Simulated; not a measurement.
Input and command of a calculation (plane waves; scalar-relativistic PAW potentials unless the input names others):

```yaml
crystal:
  lattice:
    - [0.0, 2.5969801369, 2.5969801369]
    - [2.5969801369, 0.0, 2.5969801369]
    - [2.5969801369, 2.5969801369, 0.0]
  atoms:
    - { symbol: Zn, position: [0.0, 0.0, 0.0] }
    - { symbol: Cr, position: [0.5, 0.5, 0.5], spin: 3.73 }
basis:
  ecutwfc: 420
kpoints:
  mp_grid: { grid: [18, 18, 18] }
hamiltonian:
  xc: pbe
scf:
  occupations: { method: gaussian, width: 1.0 }
  max_iter: 50
output:
  forces: true
  eigenvalues: true
  stress: true
magnetization:
  spin_polarized: true
```

```bash
dft run input.yaml --threads 1 --pin off --max-ram 2560MiB --backend cpu --events-out ev --progress --plain --runs-dir out
```

Abridged log:
```
Basis set: ecut = 420 eV, 701 PW (Γ), exchange–correlation on 50×50×50 points (8 copies of the dense FFT grid, shifted against one another)
Bands: 20, of which v1, the nominal top of the filled ones, is band 13 counted from 1 (12 counted from 0)
Symmetry: 48 space group operations
k-points: 195 of 5832
SCF iter   1: F=—  HF=-6696.223002 eV  |F-HF|=—  |Δ(HF+E_count)|=         —  Δρ=9.24e-2 (↑9.24e-2 ↓2.96e-2) dr2=3.17e0  dr2_m=8.10e-1  M=2.512 μB ∫|m|=2.538 μB  β_m=0.30  ethr=3.10e-3  ⟨swp⟩=4.1  Hψ=29745  notcnv=0
Mixer restart at iter 1: flushing history
spin=Collinear: Kerker preconditioning applied to the charge; magnetization (m = ρ↑ − ρ↓) channel mixes plain (no charge-response kernel on spin).
SCF iter   2: F=—  HF=-6695.730324 eV  |F-HF|=—  |Δ(HF+E_count)|=   4.93e-1  Δρ=3.16e-2 (↑3.16e-2 ↓1.64e-2) dr2=7.72e-1  dr2_m=6.36e-2  M=2.859 μB ∫|m|=2.889 μB  β_m=0.38  ethr=3.10e-3  ⟨swp⟩=2.9  Hψ=17011  notcnv=0  defer=8
SCF iter   3: F=—  HF=-6695.603608 eV  |F-HF|=—  |Δ(HF+E_count)|=   1.27e-1  Δρ=1.23e-2 (↑1.00e-2 ↓1.23e-2) dr2=1.19e-1  dr2_m=1.55e-2  M=3.051 μB ∫|m|=3.094 μB  β_m=0.69  ethr=2.97e-3  ⟨swp⟩=1.5  Hψ=8425  notcnv=0  defer=16
SCF iter   4: F=—  HF=-6695.587118 eV  |F-HF|=—  |Δ(HF+E_count)|=   1.65e-2  Δρ=9.74e-3 (↑9.74e-3 ↓7.58e-3) dr2=2.92e-2  dr2_m=8.29e-3  M=3.126 μB ∫|m|=3.191 μB  β_m=0.59  ethr=4.58e-4  ⟨swp⟩=2.1  Hψ=13990  notcnv=0  defer=15
SCF iter   5: F=—  HF=-6695.573364 eV  |F-HF|=—  |Δ(HF+E_count)|=   1.38e-2  Δρ=6.39e-3 (↑6.39e-3 ↓2.48e-3) dr2=7.53e-3  dr2_m=5.43e-3  M=3.142 μB ∫|m|=3.209 μB  β_m=0.75  ethr=1.12e-4  ⟨swp⟩=2.0  Hψ=11476  notcnv=0  defer=11
SCF iter   6: F=—  HF=-6695.574544 eV  |F-HF|=—  |Δ(HF+E_count)|=   1.18e-3  Δρ=9.66e-4 (↑9.66e-4 ↓3.80e-4) dr2=4.68e-4  dr2_m=7.42e-5  M=3.131 μB ∫|m|=3.199 μB  β_m=0.88  ethr=2.90e-5  ⟨swp⟩=2.3  Hψ=12616  notcnv=0  defer=7
SCF iter   7: F=—  HF=-6695.574633 eV  |F-HF|=—  |Δ(HF+E_count)|=   8.83e-5  Δρ=7.18e-4 (↑7.18e-4 ↓1.52e-4) dr2=1.94e-4  dr2_m=4.09e-5  M=3.132 μB ∫|m|=3.202 μB  β_m=0.94  ethr=1.80e-6  ⟨swp⟩=1.0  Hψ=7811  notcnv=0  defer=7
SCF iter   8: F=—  HF=-6695.574633 eV  |F-HF|=—  |Δ(HF+E_count)|=   1.37e-7  Δρ=5.55e-5 (↑4.41e-5 ↓5.55e-5) dr2=2.04e-6  dr2_m=1.33e-7  M=3.137 μB ∫|m|=3.207 μB  β_m=0.95  ethr=7.45e-7  ⟨swp⟩=2.1  Hψ=10501  notcnv=0  defer=8
SCF iter   9: F=—  HF=-6695.574633 eV  |F-HF|=—  |Δ(HF+E_count)|=   4.61e-7  Δρ=1.69e-5 (↑1.69e-5 ↓1.62e-5) dr2=3.29e-7  dr2_m=3.86e-9  M=3.137 μB ∫|m|=3.207 μB  β_m=0.97  ethr=7.86e-9  ⟨swp⟩=2.1  Hψ=12561  notcnv=0  defer=8
SCF iter  10: F=—  HF=-6695.574633 eV  |F-HF|=—  |Δ(HF+E_count)|=   1.45e-7  Δρ=4.85e-6 (↑4.85e-6 ↓4.23e-6) dr2=2.60e-8  dr2_m=3.76e-10  M=3.137 μB ∫|m|=3.207 μB  β_m=0.96  ethr=1.27e-9  ⟨swp⟩=2.1  Hψ=9000  notcnv=0  defer=8
SCF iter  11: F=-6695.574633 eV  HF=-6695.574633 eV  |F-HF|=7.46e-11  |Δ(HF+E_count)|=   1.63e-9  Δρ=1.71e-6 (↑1.71e-6 ↓1.29e-6) dr2=8.21e-10  dr2_m=4.01e-10  M=3.137 μB ∫|m|=3.207 μB  ethr=1.00e-10  ⟨swp⟩=2.4  Hψ=23066  notcnv=0
SCF 1 converged in 11 iterations: F = -6695.574633 eV  dr2 = 8.21e-10
Initial density: read from a saved state, or passed on in memory by an earlier SCF of this step, an earlier step, the calling program or the single point that the run made first
Starting moments: Σ|m| = 3.73 μB on 1 of 2 sites; this step starts from the density that it was given
Initial wavefunctions: those read from a saved state, or passed on in memory by an earlier step or the calling program
SCF iter   1: F=—  HF=-6695.574633 eV  |F-HF|=—  |Δ(HF+E_count)|=         —  Δρ=1.71e-6 (↑1.71e-6 ↓1.29e-6) dr2=8.22e-10  dr2_m=4.00e-10  M=3.137 μB ∫|m|=3.207 μB  ethr=3.16e-12  ⟨swp⟩=1.0  Hψ=40922  notcnv=0
spin=Collinear: Kerker preconditioning applied to the charge; magnetization (m = ρ↑ − ρ↓) channel mixes plain (no charge-response kernel on spin).
SCF iter   2: F=—  HF=-6695.884583 eV  |F-HF|=—  |Δ(HF+E_count)|=   3.10e-1  Δρ=7.27e-2 (↑3.65e-2 ↓7.27e-2) dr2=4.39e0  dr2_m=1.14e-1  M=-0.904 μB ∫|m|=0.914 μB  ethr=3.85e-6  ⟨swp⟩=1.1  Hψ=45394  notcnv=0
SCF iter   3: F=—  HF=-6695.577038 eV  |F-HF|=—  |Δ(HF+E_count)|=   3.08e-1  Δρ=6.30e-3 (↑1.98e-3 ↓6.30e-3) dr2=2.00e-2  dr2_m=2.14e-3  M=-3.149 μB ∫|m|=3.216 μB  ethr=1.81e-5  ⟨swp⟩=1.0  Hψ=24808  notcnv=0
SCF iter   4: F=—  HF=-6695.574645 eV  |F-HF|=—  |Δ(HF+E_count)|=   2.39e-3  Δρ=3.50e-4 (↑9.19e-5 ↓3.50e-4) dr2=6.32e-5  dr2_m=7.04e-6  M=-3.139 μB ∫|m|=3.208 μB  ethr=3.85e-6  ⟨swp⟩=1.0  Hψ=21143  notcnv=0
an SCF towards the filling of the open d shells in which the orbitals that avoid the neighbouring atoms hold both spins ahead of the others, with the run's symmetry operations kept, reached no lower state that the run goes on to. This is no proof of a minimum
SCF converged after 11 iterations
Magnetization: 3.1369 μB (14.5685 up, 11.4315 down)
Absolute magnetization: 3.2075 μB (∫|ρ↑−ρ↓|, with the PAW one-centre terms)
Spin contamination: 0.0856 ħ² per cell (⟨S²⟩ above its minimum at these occupations)
Per-site moments (μB) at R_I (Å): [(0.00721102, 1.07125430), (2.84876208, 1.07125430)]
Free energy (F): -6695.574633 eV
Harris-Foulkes:  -6695.574633 eV  (|F-HF|=7.46e-11)
Internal energy: -6694.511297 eV  (E = F + TS)
E sigma→0 (E₀):  -6695.042965 eV
Entropy (-TS):   -1.063336 eV (-531.668 meV/atom)
Fermi energy:    10.313643 eV
--- Forces (eV/Å), atoms counted from 1 ---
  atom   1  Zn     0.00000000     0.00000000     0.00000000
  atom   2  Cr     0.00000000     0.00000000     0.00000000
--- Stress (GPa, compression-positive) ---
       -2.079765       0.000000       0.000000
        0.000000      -2.079765       0.000000
        0.000000       0.000000      -2.079765
  P = ⅓ Tr σ = -2.0798 GPa (-20.798 kbar)
```

**Question.** What is wrong with this input?

**Answer.** The fault is a smearing of electronvolts (scf.occupations: {"method": "gaussian", "width": 0.1} → {"method": "gaussian", "width": 1.0}, the first being the value of the sound run). Setting it back cures it. The run converged all the same, with an energy at zero smearing 41.42 meV/atom above the reference's, pressure -2.08 GPa, largest force 0.000 eV/Å, no gap on the mesh, so convergence alone doesn't show that an input is right. A reference run on usual settings, whose relaxation ended at this geometry, converged, and the end of its own relaxation has pressure 0.02 GPa, largest force 0.000 eV/Å, no gap on the mesh.

It took 47 s on 1 thread of Intel(R) Xeon(R) Platinum 8488C (Sapphire Rapids), on a shared host, peak memory 0.98 GiB.